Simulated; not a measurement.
Data:

YSi2Pd2:
```xyz
5
Lattice="-2.0764 2.0764 4.9914 2.0764 -2.0764 4.9914 2.0764 2.0764 -4.9914" Properties=species:S:1:pos:R:3 pbc="T T T"
Y      0.0000     0.0000     0.0000
Si     0.0000     0.0000     6.1569
Si     0.0000     0.0000     3.8259
Pd     0.0000     2.0764     2.4957
Pd     2.0764     0.0000     2.4957
```

This is the PBE-relaxed structure.

Question: All from PBE (plane waves, PAW), unless another level is named. Predict the electronic character.

Answer: metallic (no gap).

Question: Give the formation energy from the elements (no fitted shifts).

Answer: -0.95 eV/atom.

Question: Next, the density of states at the Fermi level?

Answer: 0.46 states/eV per atom (mean over ±0.08 eV).

Space group I4/mmm. The workflow started from a Materials Project entry (that database holds measured and hypothetical structures alike); the Crystallography Open Database files this formula in space group No. 139, but the cells were not matched. Its standing as an ambient phase is unchecked. Symmetry was held in the PBE relaxation; its stability against distortions is not shown here. The run is not spin-polarised. The references are the lowest solids computed at this level, not always the standard phases. Scalar-relativistic: spin–orbit coupling is off unless named, which matters more the heavier the elements.

Potentials: the later of the program's two PAW sets.
